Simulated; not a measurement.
Relaxed SnS₂ (CdI2 type):

```yaml
crystal:
  lattice:
    - [7.25193, 0.00000, 0.00000]
    - [-1.81298, 3.14018, 0.00000]
    - [0.00000, 0.00000, 5.57353]
  atoms:
    - { symbol: Sn, position: [0.00000, 0.00000, 0.00000] }
    - { symbol: Sn, position: [0.50000, 0.00000, 0.00000] }
    - { symbol: S, position: [0.16667, 0.66667, 0.26441] }
    - { symbol: S, position: [0.66667, 0.66667, 0.26441] }
    - { symbol: S, position: [0.33333, 0.33333, 0.73559] }
    - { symbol: S, position: [0.83333, 0.33333, 0.73559] }
```

Method: PBEsol-D3(BJ) (plane waves to 420 eV, PAW, scalar-relativistic). k mesh 9×9×5 (Γ-centred), Fermi-Dirac smearing 0.05 eV. As the smearing reaches across the gap at some points, energies and forces of such displacements shift with the k mesh and the smearing. SnS2 was relaxed with its symmetry unable to fall. The PAW data are the program's earlier set.

One atom of the cell was then moved (with its periodic images), all else fixed, and the forces (eV/Å) came out as:

```csv
atom,Fx,Fy,Fz
Sn1,3.940,0.804,0.479
Sn2,-1.590,-0.804,-0.504
S3,-0.494,-0.058,-0.376
S4,-0.754,-0.516,1.103
S5,-0.049,-0.011,0.340
S6,-1.054,0.585,-1.042
```

Problem. Which atom was moved, and by which vector (Å)?

Solution. Sn1, by (-0.32, 0.00, 0.00), 0.32 Å in all.

(A displaced cell: forces are minus the slopes of the energy, force constants its curvatures, and phonons follow from these.)
